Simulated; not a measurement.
Cu₂Te in space group Pn-3m (No. 224; Cu on 4c, Te on 2a), DFT-PBE with PAW potentials, all energies at zero smearing, with the estimated change up to a 700 eV cutoff added, with one set of potentials and settings (totals compare only within such a set). Cell of 6 atoms (4 Cu, 2 Te): -40459.031 eV.

```
element              reference phase  E (eV/atom)
-------  ---------------------------  -----------
Cu        Fm-3m, 1 atoms in the cell   -6625.1757
Te       P3_221, 3 atoms in the cell   -6979.9590
```

Formation energy per atom, worked out: (-40459.031 − 4×(-6625.1757) − 2×(-6979.9590))/6 = 0.265 eV/atom (26 kJ per mol of atoms), at 0 K, without zero-point energy or fitted corrections.

The cell is a constructed one: a structure type filled with these elements; neither database checked (COD, Materials Project) lists it. Whether it is the stable phase at ambient conditions was not checked. The cell was relaxed with PBE under the symmetry of its start; its stability against distortions is not shown here. No spin polarisation was allowed. The references are the lowest solids computed at this level, not always the standard phases. Scalar-relativistic: spin–orbit coupling is off unless named, which matters more the heavier the elements.

Potentials: the later of the program's two PAW sets.
